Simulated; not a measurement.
Relaxed candidate structures of TlAs:

A. F-43m (No. 216), cF8, zinc blende type; a = b = c = 6.2359 Å, α = β = γ = 90.00°; As 4d (0.750, 0.750, 0.750); Tl 4a (0.000, 0.000, 0.000)

B. Fm-3m (No. 225), cF8, rock salt type; a = b = c = 5.7856 Å, α = β = γ = 90.00°; As 4a (0.000, 0.000, 0.000); Tl 4b (0.500, 0.500, 0.500)

C. Cmcm (No. 63), oS8; a = 4.762 Å, b = 12.180 Å, c = 3.636 Å, α = β = γ = 90.00°; Tl 4c (0.000, 0.656, 0.250); As 4c (0.000, 0.071, 0.750)

### Question
Rank these by energy per atom (lowest first), as PBEsol (plane waves to 420 eV, PAW, scalar-relativistic) gives it.

### Answer
C (reference, the lowest among the structures calculated here), A (+0.10 eV/atom), B (+0.16 eV/atom)

Each run could gain symmetry but not lose that of its start, so entries can be saddle points. All of these are generated cells (placed on structure types, drawn at random, substituted or restacked) that were not matched to a known phase here. The real structure of this composition may not be among these, and whether this composition forms is not checked here. Energies are at zero temperature and pressure, without zero-point motion. No spin polarisation in the result.
